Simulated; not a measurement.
The relaxed structure here is a generated cell of WS2: the first start was made by placing the elements on the sites of a structure type, and the end was not matched to a known phase here, so it may be hypothetical. Known forms of WS2 include space group No. 194.

One stationary structure of WS2. Space group P6₂22 (No. 180), AFLOW prototype A2B_hP9_180_j_c (C8, as in SiO2). Level of theory: PBEsol (plane waves to 420 eV, PAW, scalar-relativistic).

```xyz
9
Lattice="6.8706 0.0000 0.0000 -3.4353 5.9501 0.0000 0.0000 0.0000 7.7571" Properties=species:S:1:pos:R:3 pbc="T T T"
W      3.4353     0.0000     0.0000
W      1.7177     2.9751     2.5857
W     -1.7177     2.9751     5.1714
S      0.0000     2.4437     3.8785
S      4.7543     1.2219     6.4642
S      1.3190     4.7283     1.2928
S      3.4353     3.5064     3.8785
S     -1.3190     4.7283     6.4642
S      2.1163     1.2219     1.2928
```

| Property | Result |
|---|---|
| Volume per atom | 35.24 Å³ |
| Band gap | zero (metallic) |
| Density of states at the Fermi level | about 0.59 states/eV/atom (0.05 eV Fermi–Dirac broadening, 8×8×6 k-mesh) |
| Shortest distances | S–W 2.21 Å; S–S 3.56 Å |
| k-mesh | 8×8×6 |

Band energies at high-symmetry points (eV from the Fermi level; labels of this space group; no spin-orbit coupling), from −5 eV up to 1.6 eV:

```tsv
point	energies
Γ	-4.87 -4.77 -4.59 -4.59 -3.81 -3.81 -3.41 -3.25 -3.25 -3.11 -2.36 -2.36 -2.16 -1.10 -0.58 -0.58 0.25 0.66 0.66 0.96 1.46 1.46
M	-4.97 -4.46 -4.42 -4.40 -4.20 -3.92 -3.80 -3.33 -3.26 -3.17 -3.17 -2.26 -1.95 -0.83 -0.74 -0.34 0.59 1.15 1.26
K	-4.49 -4.34 -4.34 -4.20 -3.92 -3.92 -3.40 -3.40 -3.23 -2.62 -2.62 -2.14 -0.93 -0.20 -0.20 0.73 0.73 1.04 1.43 1.43
A	-4.71 -4.37 -4.37 -4.01 -4.01 -4.01 -3.41 -3.41 -2.53 -2.09 -1.87 -1.87 -1.02 -0.63 -0.63 -0.25 -0.25 -0.25 1.42 1.42
L	-4.46 -4.37 -4.31 -4.16 -3.94 -3.89 -3.62 -3.25 -3.12 -2.83 -2.42 -2.28 -0.48 -0.44 0.13 0.46 0.65 0.91 1.07
H	-4.47 -4.25 -4.25 -4.19 -4.19 -3.95 -3.30 -3.13 -3.13 -2.84 -2.84 -2.48 -0.37 0.20 0.20 0.58 0.72 0.72 0.87 1.50 1.50
```

The calculation was run without spin polarisation, so it does not tell whether a magnetic state lies lower.

The run could not lose the symmetry of its start: the end is stationary, and may be a saddle point rather than a minimum.
